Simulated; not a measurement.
Task: Ti2N (anti-anatase, I4_1/amd) is relaxed with plane-wave PAW PBEsol. What lattice parameters of the conventional cell result?

Result: a = 4.106 Å, c = 8.774 Å.

Task: Give the free coordinates with the occupied sites.

Result: In one choice of origin and axes:

```json
[
 {"atom": "Ti", "site": "8e", "symmetry": "2mm.", "x": "0.0000", "y": "0.0000", "z": "0.2313"},
 {"atom": "N", "site": "4a", "symmetry": "-4m2", "x": "0.0000", "y": "0.0000", "z": "0.0000"}
]
```

Task: Is it a metal or does it have a gap at this level?

Result: No gap at this level.

The workflow started from a Materials Project entry (that database holds measured and hypothetical structures alike); the Crystallography Open Database files this formula in space group No. 141, but the cells were not matched. Whether it is the stable phase at ambient conditions was not checked. The PBEsol relaxation kept the symmetry of its start; of distortions, only those at the zone centre were tested. The run is not spin-polarised.

Potentials: the later of the program's two PAW sets.
